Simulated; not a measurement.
**Question.** TlCl (CsCl type, space group No. 221) is relaxed with plane-wave PAW r²SCAN+D4. What lattice parameters of the conventional cell result?

**Answer.** a = 3.830 Å.

**Question.** Is it a metal or does it have a gap at this level?

**Answer.** A gap of 2.49 eV, direct.

Space group Pm-3m (CsCl type). The r²SCAN+D4 relaxation kept the symmetry of its start; phonons on a q-mesh show no instability. Spin–orbit coupling is left out wherever it is not named.

Potentials: the later of the program's two PAW sets.
